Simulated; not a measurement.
YbZn (CsCl type, Pm-3m) at seven volumes, r²SCAN (plane waves, PAW), scaled uniformly. One row is withheld.

```
V (Å³/atom)  P (GPa)
-----------  -------
20.254          5.70
20.922          3.47
21.589          1.59
22.257         -0.01
22.925             ?
23.592         -2.50
24.260         -3.47
```

Fit the shown pressures and predict the withheld one.

P = (3/2)B₀(x^(7/2) − x^(5/2))[1 + (3/4)(B′ − 4)(x − 1)] with x = (V₀/V)^(2/3). Least squares on the six rows gives V₀ = 22.254 Å³/atom, B₀ = 48.9 GPa, B′ = 4.54. At V = 22.925, x = 0.9804 and P = -1.36 GPa. The run itself gave -1.36 GPa.

The workflow started from an entry of the Crystallography Open Database (COD). Its standing as an ambient phase is unchecked. The r²SCAN relaxation kept the symmetry of its start; whether a distortion lowers the energy is not shown. The workflow began spin-polarised and lost its moments. The cell computed holds one magnetic atom, so no antiferromagnetic order was within reach. The 4f shell is in the valence. No Hubbard U is applied. Spin–orbit coupling is left out wherever it is not named.

Potentials: the later of the program's two PAW sets.
